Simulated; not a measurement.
AlN:
```xyz
4
Lattice="3.1066 0.0000 0.0000 -1.5533 2.6904 0.0000 0.0000 0.0000 4.9786" Properties=species:S:1:pos:R:3 pbc="T T T"
Al     1.5533     0.8968     0.0170
Al     0.0000     1.7936     2.5063
N      1.5533     0.8968     3.0956
N      0.0000     1.7936     0.6063
```

Relaxed with r²SCAN.

Problem. Map the valence electron density (e/Å³), cut off at 0.9 on the plane through (0.667, 0.333, 0.003) spanned by u = [0, 0, 1] and v = [1, -1, 0] in lattice vectors, from plane-wave PAW r²SCAN.

Solution. x is the fraction of u, y of v (the angle between them is 90°; rows are the nearest grid lines); atoms in the plane: Al at (0.00, 0.00), Al at (0.50, 0.67), N at (0.62, 0.00), N at (0.12, 0.67).
```
|         .:+@@@@@@@@%=.   |
|         .:+@@@@@@@@#=.   |
|  ....   .:=@@@@@@@@+-.   |
|-+**+-:....-=#@@@%+-:...:-|
|*%@@@*=-:..:-=+*+=-:...:-*|
|@@@@@@#+-:...::--:.. ..:+@|
|@@@@@@@#=:.    ....   .-*@|
|@@@@@@@@+-.           .-%@|
|@@@@@@@@*-.           .=%@|
|@@@@@@@#=:.     ..    .-*@|
|%@@@@@#=-:.   ....    .:=%|
|=*%%#+=:...  .....     .:=|
|:-==-::..   .....      ..:|
|......        ..        ..|
|                          |
|                          |
|                          |
|                          |
| ..         .......       |
|.....      .:--=--:..    .|
|.....     .:-+#%%*=-:..  .|
|   ..    .:=@@@@@@@@+-.   |
|         .:+@@@@@@@@#=.   |
|         .:+@@@@@@@@%=.   |
```
Scale: ten equal steps from 0.038 (start of ' ') to 0.900 (end of '@'), in the order ' .:-=+*#%@'; x runs from 0.000 to 1.00, y from 0.000 (bottom) to 1.00 (top).

The density is the valence pseudo-density with augmentation charge, so density and ELF within about 1 Å of a nucleus are not all-electron values.

Space group P6_3mc (wurtzite). The r²SCAN relaxation kept the symmetry of its start.

Potentials: the later of the program's two PAW sets. The files were generated under PBE; for other functionals the program regenerates the frozen cores, and for LDA and PBEsol the local potential too.
